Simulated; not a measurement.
Input and command of a plane-wave DFT calculation:

```yaml
crystal:
  lattice:
    - [4.4678681025, 0.0, 0.0]
    - [0.0, 4.4678681025, 0.0]
    - [0.0, 0.0, 7.4114888582]
  atoms:
    - { symbol: Sr, position: [0.0, 0.5, 0.353] }
    - { symbol: Sr, position: [0.5, 0.0, 0.647] }
    - { symbol: As, position: [0.0, 0.0, 0.0] }
    - { symbol: As, position: [0.5, 0.5, 0.0] }
    - { symbol: Pt, position: [0.0, 0.5, 0.7783] }
    - { symbol: Pt, position: [0.5, 0.0, 0.2217] }
basis:
  ecutwfc: 420
kpoints:
  mp_grid: { grid: [4, 4, 4] }
hamiltonian:
  xc: pbe
scf:
  occupations: { method: gaussian, width: 0.1 }
  lower_state_search: "off"
output:
  forces: true
  stress: true
  eigenvalues: true
relax:
  adjacent_minimum: "off"
  f_tol: 0.04
  max_steps: 70
  cell: { stress_tol: 0.4 }
```

```bash
dft run input.yaml --threads 1 --pin off --max-ram 2560MiB --backend cpu --events-out ev --progress --plain --runs-dir out
```

Processor: Arm Neoverse V1, 1 thread, on a host shared with other jobs.

Estimate time, memory and problem size.

About 74 s on 1 thread of Arm Neoverse V1, with other jobs on the host, peak memory 0.46 GiB. It solves 52 bands at 18 k points (the mesh reduced by symmetry) with about 2863 plane waves (on the last cell), in 55 SCF iterations over 7 ionic steps.
